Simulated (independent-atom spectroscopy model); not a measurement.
X-ray reflectivity of AlN / SrTiO₃

Simulated: specular X-ray reflectivity by Parratt recursion with Névot-Croce roughness and Henke factors; no beam divergence or background; θ is the grazing angle of incidence, not 2θ. Photon energy 8047.8 eV; layers from the top.

```csv
layer,density (g/cm³),thickness (nm),roughness of its top (nm)
AlN,3.21,17.7,0.73
SrTiO₃,5.12,substrate,0.64
```

```
θ (°)  log₁₀ R
  0.1     0.00
 0.15    -0.01
  0.2    -0.01
 0.25    -0.03
  0.3    -0.47
 0.35    -0.89
  0.4    -1.49
 0.45    -2.91
  0.5    -2.32
 0.55    -2.15
  0.6    -2.43
 0.65    -3.20
  0.7    -3.52
 0.75    -3.01
  0.8    -3.02
 0.85    -3.39
  0.9    -4.28
 0.95    -4.03
    1    -3.67
 1.05    -3.73
  1.1    -4.17
 1.15    -5.13
  1.2    -4.57
 1.25    -4.28
  1.3    -4.39
 1.35    -4.89
  1.4    -5.91
 1.45    -5.13
  1.5    -4.88
 1.55    -5.02
  1.6    -5.58
 1.65    -6.67
  1.7    -5.71
 1.75    -5.49
  1.8    -5.66
 1.85    -6.27
  1.9    -7.43
 1.95    -6.31
    2    -6.11
 2.05    -6.31
  2.1    -6.98
 2.15    -8.15
  2.2    -6.93
 2.25    -6.76
  2.3    -6.98
 2.35    -7.69
  2.4    -8.76
 2.45    -7.58
  2.5    -7.43
 2.55    -7.67
```

The reflectivity stays below one half from 0.3° on. Away from its ends the grid shows 9 minima deeper than 0.02 in log₁₀ R, and log₁₀ R is -7.7 at 2.55°.
